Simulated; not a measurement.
**Is this Sn₂GeO₂ stable against decomposition?**

Level of theory: DFT PBE, scalar-relativistic, plane waves, PAW. All cells share a 420 eV cutoff and Γ-centred k meshes spaced about 0.3 Å⁻¹ or finer (0.25 for metals, 2π included). No spin polarisation.

The zero of energy is the elements' standard structures at the same level (O₂ as a molecule); no fitted shifts are applied. The references include grey tin.

Temperature and zero-point effects are left out. Weakly bound directions are ill-defined at this level, which has no dispersion term (SnO P4/nmm).

The competitors are the elements and 8 reference phases of this chemical system (from databases or known types: GeO2, Sn2O, Sn3Ge, Sn3O, Sn3O4, SnGe2, SnO, SnO2), relaxed at the same level; other known phases may be missing.

The candidate was reached from: LaNi2As2 type (I4/mmm).

```cif
data_structure
_symmetry_space_group_name_H-M 'I4/mmm'
_symmetry_Int_Tables_number 139
_cell_length_a 3.6928
_cell_length_b 3.6928
_cell_length_c 12.8788
_cell_angle_alpha 90.000
_cell_angle_beta 90.000
_cell_angle_gamma 90.000
_cell_volume 175.63
loop_
_atom_site_label
_atom_site_type_symbol
_atom_site_symmetry_multiplicity
_atom_site_Wyckoff_symbol
_atom_site_fract_x
_atom_site_fract_y
_atom_site_fract_z
_atom_site_occupancy
Sn1 Sn 4 e 0.50000 0.50000 0.15426 1
Ge1 Ge 2 a 0.00000 0.00000 0.00000 1
O1 O 4 d 0.50000 0.00000 0.25000 1
```

Task: Where does it stand against these competitors?

Result: Not stable. Its formation energy is -0.724 eV/atom. The lowest competing mixture at this composition is this:

```json
{"phase": "Ge", "space group": "-", "source": "element", "share of atoms": "0.2000", "ΔE_f (eV/atom)": "-0.0032"}
{"phase": "SnO", "space group": "P4/nmm (No. 129)", "source": "COD", "share of atoms": "0.8000", "ΔE_f (eV/atom)": "-1.261"}
```

The lowest database cell of Ge (-0.0032) lies slightly below the reference, hence the non-zero entry.

The mixture lies at -1.009 eV/atom, and the candidate lies 0.28 eV/atom above it. The candidate matches no cell in the subsets of the Crystallography Open Database and the Materials Project at hand. A phase this far over the hull is unlikely to be made.
